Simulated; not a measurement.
A geometry of MgB₂ away from equilibrium: step 2 of the relaxation of a relaxed MgB2 cell displaced along its unstable phonon at q = Γ (531i cm⁻¹), largest move 0.15 Å. Method: PBE (plane waves to 420 eV, PAW, scalar-relativistic). Γ-centred k-mesh 6×6×11 on the run's cell (coarser than for final values), Fermi–Dirac smearing 0.05 eV.

```yaml
crystal:
  lattice:
    - [6.36359, 0.00000, 0.00000]
    - [-3.18179, 5.51103, 0.00000]
    - [0.00000, 0.00000, 2.91566]
  atoms:
    - { symbol: B, position: [0.29521, 0.00000, 0.11838] }
    - { symbol: B, position: [0.00000, 0.29521, 0.11838] }
    - { symbol: B, position: [0.70479, 0.70479, 0.11838] }
    - { symbol: B, position: [0.65182, 0.00000, 0.39134] }
    - { symbol: B, position: [0.00000, 0.65182, 0.39134] }
    - { symbol: B, position: [0.34818, 0.34818, 0.39134] }
    - { symbol: Mg, position: [0.00000, 0.00000, 0.57456] }
    - { symbol: Mg, position: [0.33333, 0.66667, 0.95005] }
    - { symbol: Mg, position: [0.66667, 0.33333, 0.95005] }
```

**Question.** What forces act on the atoms (eV/Å)?

**Answer.** 
```json
[
 {"atom": "B1", "Fx": "0.69", "Fy": "0.00", "Fz": "2.33"},
 {"atom": "B2", "Fx": "-0.35", "Fy": "0.60", "Fz": "2.33"},
 {"atom": "B3", "Fx": "-0.35", "Fy": "-0.60", "Fz": "2.33"},
 {"atom": "B4", "Fx": "0.61", "Fy": "0.00", "Fz": "-2.11"},
 {"atom": "B5", "Fx": "-0.30", "Fy": "0.53", "Fz": "-2.11"},
 {"atom": "B6", "Fx": "-0.30", "Fy": "-0.53", "Fz": "-2.11"},
 {"atom": "Mg7", "Fx": "0.00", "Fy": "0.00", "Fz": "1.51"},
 {"atom": "Mg8", "Fx": "0.00", "Fy": "0.00", "Fz": "-1.09"},
 {"atom": "Mg9", "Fx": "0.00", "Fy": "0.00", "Fz": "-1.09"}
]
```

**Question.** What is the pressure?

**Answer.** -7.0 GPa, compression positive.

**Question.** How far above the relaxed end point is this geometry?

**Answer.** 1.37 eV/atom; the path ends in P6/mmm (No. 191) (AFLOW prototype AB2_hP3_191_a_d (C32, as in AlB2)).

No spin polarisation in the result.

The run could not lose the symmetry of its start.

Of the parent cell (P-62m (No. 189)): it is a generated cell of MgB2: the first start was made by placing the elements on the sites of a structure type, and the end was not matched to a known phase here, so it may be hypothetical. Known forms of MgB2 include space group No. 191.

The first start was generated by placing the elements on the sites of a structure type. A measured structure of MgB2 has the same space group, P6/mmm (No. 191); the sites were not compared with it.
